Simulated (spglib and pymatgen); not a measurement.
**ZnS in P3m1**

```cif
data_S8Zn8
_chemical_formula_sum 'Zn8 S8'
_space_group_name_H-M_alt 'P3m1'
_space_group_IT_number 156
_space_group_name_Hall 'P 3 -2"'
_cell_length_a 3.80509
_cell_length_b 3.80509
_cell_length_c 24.91593
_cell_angle_alpha 90.000
_cell_angle_beta 90.000
_cell_angle_gamma 120.000
loop_
_atom_site_label
_atom_site_type_symbol
_atom_site_symmetry_multiplicity
_atom_site_Wyckoff_symbol
_atom_site_fract_x
_atom_site_fract_y
_atom_site_fract_z
_atom_site_occupancy
Zn1 Zn 1 b 0.33333 0.66667 0.12512 1
Zn2 Zn 1 a 0.00000 0.00000 0.00016 1
Zn3 Zn 1 c 0.66667 0.33333 0.62505 1
Zn4 Zn 1 c 0.66667 0.33333 0.87514 1
Zn5 Zn 1 a 0.00000 0.00000 0.75002 1
Zn6 Zn 1 b 0.33333 0.66667 0.50008 1
Zn7 Zn 1 a 0.00000 0.00000 0.37509 1
Zn8 Zn 1 c 0.66667 0.33333 0.25013 1
S1 S 1 c 0.66667 0.33333 0.34372 1
S2 S 1 c 0.66667 0.33333 0.71858 1
S3 S 1 b 0.33333 0.66667 0.21873 1
S4 S 1 a 0.00000 0.00000 0.84367 1
S5 S 1 c 0.66667 0.33333 0.96881 1
S6 S 1 a 0.00000 0.00000 0.09373 1
S7 S 1 b 0.33333 0.66667 0.59369 1
S8 S 1 a 0.00000 0.00000 0.46869 1
```

Problem. Decompose the zone-centre vibrations into irreducible representations and say which are IR or Raman active.

Solution. Point group 3m, 16 atoms in the primitive cell, 48 modes. Γ = 16A1 + 16E. Acoustic: A1 + E. IR active: 15A1 + 15E. Raman active: 15A1 + 15E. Silent: none. (Labels as in phonopy's character tables, standard setting.)

The structure is the DFT-relaxed one (GGA, GGA+U or r2SCAN) of Materials Project entry mp-556395. Analysis: spglib and pymatgen, 0.01 Å.
